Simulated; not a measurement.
# Polymorphs of SmInO

Level of theory: DFT PBE, scalar-relativistic, plane waves, PAW, and for the lanthanide a 4f-in-core norm-conserving potential. Settings: cutoff 690 eV, Γ-centred meshes spaced at most about 0.3 Å⁻¹, and about 0.25 Å⁻¹ or finer for metals (2π included), Gaussian smearing. No spin polarisation.

The zero of energy is the elements' standard structures at the same level (O₂ as a molecule); no fitted shifts are applied.

All energies are static (0 K, no zero-point motion). Larger cells and other orderings weren't all tried, so the list isn't exhaustive. For metals, differences of a few meV/atom aren't resolved.

Invented guesses were relaxed alike, and ends that match in structure were merged. ΔE counts from the first row. Coordination counts O atoms around In and Sm (those within 1.25 times the shortest such distance or 1.15 times the sum of covalent radii, 1.27 where that leaves under three; the shortest distance is added where it exceeds 1.18 times the sum of covalent radii). The ends were matched against large subsets of the Crystallography Open Database and the Materials Project, so a missing match doesn't prove that a structure is unreported.

```tsv
#	reached from	type and space group	atoms	Å³/atom	coordination	ΔE (meV/atom)	gap on mesh (eV)	in databases
1	CeSbPd type (P6_3mc)	P6_3mc (No. 186)	6	23.1	Sm 3, In 1	0	0.00	no match
2	SmSiRu type (P4/nmm), changed on relaxing	P4/mmm (No. 123)	3	22.0	Sm 4, In 2 from 3.0 Å	10	0.00	no match
3	SmSiPd type (P-6m2)	P-6m2 (No. 187)	3	20.9	Sm 6 from 3.2 Å, In 3	922	0.00	no match
4	TmCoC type (Pmmm)	Pmmm (No. 47)	3	26.9	Sm 8 from 3.8 Å, In 2	1658	0.00	no match
```

The lowest: Space group P6_3mc (No. 186), hexagonal, a = 3.816 Å, c = 11.007 Å. Around Sm lie 3 O at 2.26 Å, 3 In at 3.38 Å, 3 In at 3.67 Å and 6 Sm at 3.82 Å; around In lie 1 O at 2.44 Å, 3 Sm at 3.38 Å, 3 Sm at 3.67 Å, 3 O at 3.77 Å and 6 In at 3.82 Å; around O lie 3 Sm at 2.26 Å and 1 In at 2.44 Å. Its energy over the elements is −1.71 eV/atom. It lies below the elements, which doesn't yet make it stable against other compounds or structures. An observed structure of this formula, if there is one, may be missing.

```yaml
crystal:
  lattice:
    - [3.81587, 0.00000, 0.00000]
    - [-1.90793, 3.30464, 0.00000]
    - [0.00000, 0.00000, 11.00747]
  atoms:
    - { symbol: Sm, position: [0.00000, 0.00000, 0.10718] }
    - { symbol: Sm, position: [0.00000, 0.00000, 0.60718] }
    - { symbol: In, position: [0.66667, 0.33333, 0.34027] }
    - { symbol: In, position: [0.33333, 0.66667, 0.84027] }
    - { symbol: O, position: [0.66667, 0.33333, 0.56199] }
    - { symbol: O, position: [0.33333, 0.66667, 0.06199] }
```

The second: Space group P4/mmm (No. 123), tetragonal, a = 3.338 Å, c = 5.917 Å. Sm is surrounded by 4 O at 2.36 Å, 4 Sm at 3.34 Å and 8 In at 3.78 Å; around In lie 2 O at 2.96 Å, 4 In at 3.34 Å and 8 Sm at 3.78 Å; O has 4 Sm at 2.36 Å and 2 In at 2.96 Å. Counting O atoms around In and Sm, the first has Sm 3, In 1 and the second has Sm 4, In 2 from 3.0 Å. Cells relaxed within their symmetry can be saddle points.

```
CELL_PARAMETERS angstrom
3.33785 0.00000 0.00000
0.00000 3.33785 0.00000
0.00000 0.00000 5.91690
ATOMIC_POSITIONS crystal
Sm 0.00000 0.00000 0.00000
In 0.50000 0.50000 0.50000
O 0.50000 0.50000 0.00000
```

Some types were kept out of the candidates beforehand, so the set may lack a known form.

The lanthanide is trivalent by construction, without f bands, f moments or other valences. The reference runs of the other elements, and any phases without the lanthanide, used 420 eV, which shifts energies against them by under 10 meV/atom. The lanthanide's reference is the lowest of its hcp, dhcp and fcc cells.
